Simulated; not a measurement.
Mg₂Ge (anti-fluorite)

```
Mg2Ge
1.0
    0.00000     3.18187     3.18187
    3.18187     0.00000     3.18187
    3.18187     3.18187     0.00000
Ge Mg
1 2
Direct
  0.00000   0.00000   0.00000
  0.25000   0.25000   0.25000
  0.75000   0.75000   0.75000
```

Scan: atom 2 (Mg, nearest neighbour Ge at 2.756 Å; its periodic images, 4.5 Å or more away, move with it) is displaced along Cartesian [110], direction (0.707, 0.707, 0.000) in Cartesian axes, by s. The other atoms stay.

Method: PBEsol (plane waves to 420 eV, PAW, scalar-relativistic). k mesh 7×7×7 (Γ-centred), Fermi-Dirac smearing 0.05 eV. Compression counts positive. As the smearing reaches across the gap at some points, energies and forces of such displacements shift with the k mesh and the smearing. F∥ is the force on the atom along that direction. Mg2Ge was relaxed with its symmetry unable to fall.

| s (Å) | F∥ (eV/Å) | P (GPa) |
|---|---|---|
| -0.830 | 4.711 | 8.9 |
| -0.664 | ___ | 5.5 |
| -0.498 | 2.349 | 3.0 |
| -0.332 | 1.458 | ___ |
| -0.166 | 0.697 | 0.3 |
| 0.000 | 0.000 | 0.0 |
| 0.166 | -0.697 | 0.3 |
| 0.332 | -1.458 | ___ |
| 0.498 | -2.349 | 3.0 |
| 0.664 | ___ | 5.5 |
| 0.830 | -4.711 | 8.9 |

Task: Complete the blanks.

Result: 
- -0.664, F∥ (eV/Å): 3.430
- -0.332, P (GPa): 1.3
- 0.332, P (GPa): 1.3
- 0.664, F∥ (eV/Å): -3.430

(A displaced cell: forces are minus the slopes of the energy, force constants its curvatures, and phonons follow from these.)
